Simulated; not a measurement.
Relaxing RaAl3 in the AuCu3-type structure

The computed numbers are results of PBE, scalar-relativistic (no spin polarisation) in a plane-wave PAW code at 600 eV, Γ-centred 8×8×8 mesh, 0.05 eV Gaussian smearing; PAW files: the program's generated set soft_2.

The start was a prototype's sites filled with these elements, not a measured cell.

The first cell:

```
CELL_PARAMETERS angstrom
4.87813 0.00000 0.00000
0.00000 4.87813 0.00000
0.00000 0.00000 4.87813
ATOMIC_POSITIONS crystal
Ra 0.00000 0.00000 0.00000
Al 0.00000 0.50000 0.50000
Al 0.50000 0.50000 0.00000
Al 0.50000 0.00000 0.50000
```

The first steps of the search for zero pressure:

```tsv
run	level	k-mesh	kind	V (Å³/atom)	P (GPa)	gap on the mesh (eV)
1	PBE	8×8×8	fixed cell	29.02	-0.9	metal
2	PBE	8×8×8	fixed cell	28.84	-0.7	metal
```

Problem. At which volume does PBE reach zero pressure?

Solution. 28.19 Å³/atom, about 2.9 % under the start.

The steps that followed:

```tsv
run	level	k-mesh	kind	V (Å³/atom)	P (GPa)	E − E(final) (meV/atom)	gap on the mesh (eV)
3	PBE	8×8×8	fixed cell	28.19	0.0	0.0	metal
```

The cell is relaxed to zero pressure at this level.

The final structure (symmetry read at 0.01 Å). It takes space group Pm-3m (No. 221, cubic). The conventional cell has a = 4.831 Å, b = 4.831 Å, c = 4.831 Å, α = 90.00°, β = 90.00°, γ = 90.00°. Ra (site symmetry m-3m) is surrounded by 12 Al at 3.42 Å. Al (site symmetry 4/mmm) has 4 Ra at 3.42 Å and 8 Al at 3.42 Å as nearest neighbours. (Neighbours are counted to 15 % beyond the shortest distance.)

| atom | site | symmetry | x | y | z |
| --- | --- | --- | --- | --- | --- |
| Ra | 1a | m-3m | 0.0000 | 0.0000 | 0.0000 |
| Al | 3c | 4/mm.m | 0.0000 | 0.5000 | 0.5000 |

At the final geometry the gap, band path included, is zero (metallic). The equation of state gives B0 = 33 GPa. Against the elements' standard states, run alike and uncorrected, the formation energy is 0.38 eV/atom, so this structure is unstable against them at this level. The runs in the table took roughly 0.9 core-minutes.

**Why it comes out so.**

The calculation's cell holds 29 valence electrons, an odd number. Without magnetic order each band takes two, so one stays part-filled and the crystal must be a metal.

For elements this heavy, spin–orbit coupling would shift levels and gaps; it isn't included here. A displaced or strained copy of the relaxed cell lay 5.2 meV/atom lower, so the structure isn't a true minimum at this level, unless the mesh, which matters in a metal, makes it so.
